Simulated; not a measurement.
C in space group P6_222 (No. 180; C on 3c) at seven volumes, PBEsol (plane waves, PAW), shape and atoms relaxed at each. One row is withheld.

```
V (Å³/atom)  P (GPa)  gap on the k-mesh (eV)
-----------  -------  ----------------------
4.913          50.49                    1.57
5.075              ?                       ?
5.237          14.46                    1.71
5.399           0.00                    1.77
5.561         -12.51                    1.83
5.723         -23.33                    1.88
5.885         -32.68                    1.93
```

Question: Fit the shown pressures and predict the withheld one.

Answer: Third-order Birch–Murnaghan: P = (3/2)B₀(x^(7/2) − x^(5/2))[1 + (3/4)(B′ − 4)(x − 1)] with x = (V₀/V)^(2/3). Least squares on the six rows gives V₀ = 5.399 Å³/atom, B₀ = 447.2 GPa, B′ = 3.82. At V = 5.075, x = 1.0421 and P = 31.15 GPa. The run itself gave 31.17 GPa.

Question: Do the same for the gap.

Answer: A parabola in y = ln(V/V₀) gives E_g = 1.77 + (2.0)y + (-2)y² eV; at y = -0.0619 that is 1.64 eV. The run gave 1.64 eV.

The start of the workflow was typed in or built on a structure type; neither database checked (COD, Materials Project) lists it. It is not the phase usual at ambient conditions (space group No. 194, 227). The PBEsol relaxation kept the symmetry of its start; its stability against distortions is not shown here.

Potentials: the earlier of the program's two PAW sets. The files were generated under PBE; for other functionals the program regenerates the frozen cores, and for LDA and PBEsol the local potential too.
